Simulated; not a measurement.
GaN (zinc blende, F-43m) under volume change, PBE in a plane-wave PAW code, scaled uniformly.

| V (Å³/atom) | E − E(relaxed) (meV/atom) | P (GPa) | gap on the k-mesh (eV) |
|---|---|---|---|
| 10.704 | 60.7 | 19.99 | 2.14 |
| 11.057 | 25.4 | 12.22 | 1.94 |
| 11.409 | 6.0 | 5.62 | 1.74 |
| 11.762 | 0.0 | 0.01 | 1.54 |
| 12.115 | 5.4 | -4.75 | 1.35 |
| 12.468 | ? | ? | ? |
| 12.821 | ? | ? | ? |

Q: Some entries are withheld; supply them.

A: 
- 12.821, E − E(relaxed) (meV/atom): 43.6
- 12.821, P (GPa): -12.22
- 12.821, gap on the k-mesh (eV): 1.00
- 12.468, E − E(relaxed) (meV/atom): 20.4
- 12.468, P (GPa): -8.79
- 12.468, gap on the k-mesh (eV): 1.17

Q: What does a third-order Birch–Murnaghan fit give for V₀, B₀ and B′?

A: V₀ = 11.76 Å³/atom, B₀ = 172 GPa, B′ = 4.4.

Q: How does the gap respond to pressure near equilibrium?

A: dE_g/d ln V ≈ -6.4 eV, so dE_g/dP = −(dE_g/d ln V)/B₀ ≈ 37 meV/GPa (for the gap sampled on this mesh).

The PBE relaxation kept the symmetry of its start; phonons on a q-mesh show no instability. Spin–orbit coupling is left out wherever it is not named.

Potentials: the later of the program's two PAW sets.
